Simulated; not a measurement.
InGaAs₂:
```yaml
crystal:
  lattice:
    - [2.08185, 1.20195, 6.82403]
    - [-2.08185, 1.20195, 6.82403]
    - [0.00000, -2.40391, 6.82403]
  atoms:
    - { symbol: In, position: [0.62447, 0.62447, 0.62447] }
    - { symbol: Ga, position: [0.12484, 0.12484, 0.12484] }
    - { symbol: As, position: [0.00530, 0.00530, 0.00530] }
    - { symbol: As, position: [0.49538, 0.49538, 0.49538] }
```

Relaxed with r²SCAN.

**Question.** Give charges and volumes of the independent atoms from Bader basins, plane-wave PAW r²SCAN.

**Answer.** 

```
atom  Bader charge (e)  Bader volume (Å³)
----  ----------------  -----------------
In1              +0.83               22.6
Ga2              +0.76               17.8
As3              -0.83               30.4
As4              -0.76               31.6
```

Space group R3m. The first step of the workflow began from a Materials Project structure, measured or hypothetical; the Crystallography Open Database copy checked does not list it. With In and Ga taken as one species the cell has the higher symmetry F-43m, so it may be an ordered model of a mixed-site phase. Its standing as an ambient phase is unchecked. The cell was relaxed with r²SCAN under the symmetry of its start; of distortions, only those at the zone centre were tested.

Potentials: the later of the program's two PAW sets.
